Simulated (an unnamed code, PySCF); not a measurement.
## I2 (SMILES II): values from several kinds of calculation

**Molecular properties.** Dipole moment: 0.00 D (PBE/def2-TZVPD, PySCF) [1]. Dipole moment: 0.00 D (ωB97X/def2-TZVPD, PySCF) [1]. Highest occupied level: -6.29 eV (PBE/def2-TZVPD, PySCF) [1]. Highest occupied level: -9.55 eV (ωB97X/def2-TZVPD, PySCF) [1]. Mean static polarisability: 73.2 bohr³ (PBE/def2-TZVPD, PySCF) [1]. Mean static polarisability: 72.3 bohr³ (ωB97X/def2-TZVPD, PySCF) [1]. Orbital gap: 1.75 eV (PBE/def2-TZVPD, PySCF) [1]. Orbital gap: 7.81 eV (ωB97X/def2-TZVPD, PySCF) [1]. Atomisation energy: 47.4 kcal/mol (CCSD(T)/CBS(def2-TZVPP,def2-QZVPP) + [CCSDT(Q) - CCSD(T)]/def2-TZVPP + [CCSDTQ - CCSDT(Q)]/def2-SVP, the unnamed code) [2]. Atomisation energy De: 196.3 kJ/mol (CCSD(T)/CBS(def2-TZVPPD,def2-QZVPPD), the unnamed code) [3]. Vertical electron affinity (to the doublet; negative means unbound): 1.83 eV (CCSD(T)/CBS(def2-TZVPPD,def2-QZVPPD), the unnamed code) [3].

[1] gas phase, geometry B3LYP-D3(BJ)/def2-TZVP. [2] electronic, to ground-state atoms. No spin-orbit coupling. [3] geometry B3LYP-D3(BJ)/def2-TZVP (unnamed code). Frozen core, no spin-orbit coupling.

Each value carries the errors of the level beside it; levels differ from row to row.
